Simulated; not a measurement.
Property card for two-dimensional ScP$_{4}$Si$_{2}$

ScP4Si2:
```yaml
crystal:
  lattice:
    - [3.56619, 0.00000, 0.00000]
    - [-1.78309, 3.08841, 0.00000]
    - [0.00000, 0.00000, 45.00000]
  atoms:
    - { symbol: P, position: [0.33333, 0.66667, 0.39444] }
    - { symbol: Si, position: [0.66667, 0.33333, 0.41599] }
    - { symbol: P, position: [0.66667, 0.33333, 0.46503] }
    - { symbol: Sc, position: [0.00000, 0.00000, 0.50000] }
    - { symbol: P, position: [0.33333, 0.66667, 0.53497] }
    - { symbol: Si, position: [0.33333, 0.66667, 0.58401] }
    - { symbol: P, position: [0.66667, 0.33333, 0.60556] }
```
Free-standing layer in the xy plane with vacuum along z and no interaction between images.

Method: r²SCAN+D4 (plane waves, PAW). Lattice and atoms are relaxed at this level; other levels are named.

**Structure**

```json
{
  "In-plane lattice": "a = 3.566 Å",
  "distance_between_the_outermost_nuclei": "9.50 Å"
}
```

**Electronic structure**

```json
{
 "electronic_character": "metallic",
 "work_function": "5.83 eV"
}
```

**Charges**

```json
{
  "bader_charges": "P -1.48 to -1.41, Si +2.08, Sc +1.62 e"
}
```

Space group P-3m1 (MA2Z4 (octahedral core, outer Z over the far inner Z)-type). The layer was typed in or built on a layer type; whether it exists free-standing was not checked. Symmetry was held in the r²SCAN+D4 relaxation; its stability against distortions is not shown here. The workflow began spin-polarised and lost its moments. The cell computed holds one magnetic atom, so no antiferromagnetic order was within reach.

Potentials: the later of the program's two PAW sets.
